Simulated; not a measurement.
LuAlN2:
Space group Pna2₁ (No. 33); a = 5.8691 Å, b = 6.9026 Å, c = 5.1769 Å, α = β = γ = 90.00°

| atom | site | symmetry | x | y | z |
|---|---|---|---|---|---|
| Lu | 4a | 1 | 0.4008 | 0.1227 | 0.4788 |
| Al | 4a | 1 | 0.0726 | 0.1263 | 0.9961 |
| N | 4a | 1 | 0.1062 | 0.6474 | 0.4129 |
| N | 4a | 1 | 0.0492 | 0.1031 | 0.3583 |

Relaxed at zero pressure with r²SCAN (plane waves, PAW).

Question: The volume is raised by 3 % and shape and atoms relax at that volume. What pressure results, and how do the axes share the change?

Answer: -4.5 GPa; a 1.0 %, b 0.6 %, c 1.4 %; the energy rises by 6 meV/atom.

Question: The gap sampled on the k-mesh is 3.29 eV before. And after?

Answer: 3.34 eV.

Question: Give the new structure.

Answer: 
Space group Pna2₁ (No. 33); a = 5.926 Å, b = 6.944 Å, c = 5.250 Å, α = β = γ = 90.00°

```csv
atom,site,symmetry,x,y,z
Lu,4a,1,0.4007,0.1229,0.4802
Al,4a,1,0.0725,0.1260,0.9969
N,4a,1,0.1063,0.6470,0.4117
N,4a,1,0.0503,0.1031,0.3572
```

The phase is kept; no other phase was compared at this pressure.

Space group Pna2_1. The start of the workflow was typed in or built on a structure type; neither database checked (COD, Materials Project) lists it. Whether it is the stable phase at ambient conditions was not checked. The cell was relaxed with r²SCAN under the symmetry of its start; its stability against distortions is not shown here. Spin–orbit coupling is left out wherever it is not named.

Potentials: the earlier of the program's two PAW sets. The files were generated under PBE; for other functionals the program regenerates the frozen cores, and for LDA and PBEsol the local potential too.
